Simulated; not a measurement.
A starting guess for CaF₂:

```xyz
6
Lattice="5.2987 0.0000 0.0000 0.0000 5.2987 0.0000 0.0000 0.0000 3.4124" Properties=species:S:1:pos:R:3 pbc="T T T"
Ca     0.0000     0.0000     0.0000
Ca     2.6493     2.6493     1.7062
F      1.6159     1.6159     0.0000
F      4.2652     1.0335     1.7062
F      1.0335     4.2652     1.7062
F      3.6828     3.6828     0.0000
```

Question: What pressure and largest force component does the unnamed program at the PBE level (PAW) find here?

Answer: 2.5 GPa and 0.07 eV/Å.

Question: Cell and atoms are relaxed under the start's symmetry. What changes?

Answer: The volume grows by 2.6 % and the energy changes by -13 meV/atom; space group P4_2/mnm. Structure at the end of this first relaxation, on a coarse k-mesh:
```xyz
6
Lattice="5.2387 0.0000 0.0000 0.0000 5.2387 0.0000 0.0000 0.0000 3.5833" Properties=species:S:1:pos:R:3 pbc="T T T"
Ca     0.0000     0.0000     0.0000
Ca     2.6193     2.6193     1.7916
F      1.6090     1.6090     0.0000
F      4.2283     1.0103     1.7916
F      1.0103     4.2283     1.7916
F      3.6297     3.6297     0.0000
```

The cell is a constructed one: a structure type filled with these elements; neither database checked (COD, Materials Project) lists it. It is not the phase usual at ambient conditions (space group No. 225). The PBE relaxation kept the symmetry of its start; its stability against distortions is not shown here.

Potentials: the earlier of the program's two PAW sets.
